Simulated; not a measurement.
# Two-dimensional Ti$_{2}$NO$_{2}$, first-principles data

Ti2NO2:
```
CELL_PARAMETERS angstrom
      2.94146     0.00000     0.00000
     -1.47073     2.54738     0.00000
      0.00000     0.00000    35.00000
ATOMIC_POSITIONS crystal
  O  0.33333 0.66667 0.43469
  Ti 0.66667 0.33333 0.46203
  N  0.00000 0.00000 0.49625
  Ti 0.33333 0.66667 0.53674
  O  0.00000 0.00000 0.56531
```
The run is spin-polarised; directions of the spins, atom by atom: 0 0 0 ↑ 0.
The layer is periodic in x and y and isolated along z.

Method: DFT-r²SCAN+D4 with PAW potentials. Lattice and atoms are relaxed at this level; other levels are named.

Structure:

- In-plane lattice = a = 2.941 Å
- Distance between the outermost nuclei = 4.57 Å

Electronic structure:

* **Electronic character**: metallic
* **Work function**: 6.59 from the upper, 5.70 eV from the lower vacuum level
* **Step of the vacuum level across the layer**: 0.89 eV

Magnetism:

Magnetic order: ferromagnetic
Net moment: 0.13 μB per atom

Charges:

- Bader charges: O -1.17 to -1.14, Ti +1.92 to +2.14, N -1.75 e

Space group P3m1 (M2XT2 MXene (mixed sites)-type). The layer was typed in or built on a layer type; whether it exists free-standing was not checked. The cell was relaxed with r²SCAN+D4 under the symmetry of its start; whether a distortion lowers the energy is not shown. The final state is ferromagnetic. It lies lower in energy than the one antiferromagnetic order tried, in a doubled cell, but is not a proven ground state. Other orbital occupations within this spin state were not tried. No Hubbard U is applied. The compound may be a true metal, but semilocal functionals without U, or a wrong spin order, can also close a gap.

Potentials: the later of the program's two PAW sets.
